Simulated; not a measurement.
## Stress against strain in ZrHg$_{3}$

```xyz
4
Lattice="4.3652 0.0000 0.0000 0.0000 4.3652 0.0000 0.0000 0.0000 4.3652" Properties=species:S:1:pos:R:3 pbc="T T T"
Zr    0.0000    0.0000    0.0000
Hg    0.0000    2.1826    2.1826
Hg    2.1826    0.0000    2.1826
Hg    2.1826    2.1826    0.0000
```

Atom numbers follow the list: Zr1, Hg2, Hg3, Hg4.

The cell is COD entry 1522700, as deposited and not checked against the literature; nothing was relaxed.

Spin–orbit coupling is left out, though it moves levels of the heavy atoms by tenths of an eV or more.

Theory: DFT, PBEsol, all-electron LAPW, scalar-relativistic.

Settings: a Γ-centred 8×8×8 k mesh, Fermi–Dirac smearing of 0.05 eV, basis error target 0.5 meV/atom, no spin polarisation.

The strain is applied along the Cartesian axes of the cell as listed (the other components stay zero). Fractional coordinates are held (clamped ions).

σ is the change of stress from the unstrained cell, whose pressure is -0.24 GPa (positive in compression); in σ tension is positive, so slopes are stress–strain coefficients at that pressure. In a metal the k mesh adds noise.

Only quantities that a quadratic follows smoothly over the whole series are listed; rougher ones are left out.

```tsv
εxx = εyy	σzz (GPa)	σxx (GPa)
-0.0200	-4.32	-4.73
-0.0100	-2.15	-2.15
0.0000	0.00	0.00
0.0200	3.64	3.58
```

(1) Fit the series and read off the stiffness at zero strain.

(2) One run, at εxx = εyy = 0.0100, is withheld. Predict its row.

## Answers

(1) Least-squares fits y = p0 + p1 x + p2 x² to the rows give σzz (GPa): p1 = 200, p2 = -780; σxx (GPa): p1 = 207, p2 = -1500. So 2 C12 = 200 GPa and C11 + C12 = 207 GPa.

(2) The fits give 1.88, 1.95; the run gave 1.95, 1.88.

Run times: 5 timed runs behind this (inputs of 4 atoms) took 1.8 to 3.2 min of wall time each (median 1.9 min), on one thread of Arm Neoverse V1 or Intel Xeon Platinum 8488C (Sapphire Rapids). Launch command: `dft run input.yaml --threads 1 --pin off --max-ram 4096MiB --backend cpu --events-out ev --progress --plain --runs-dir out`. The hosts were shared, so the times are rough. The program was a development build.
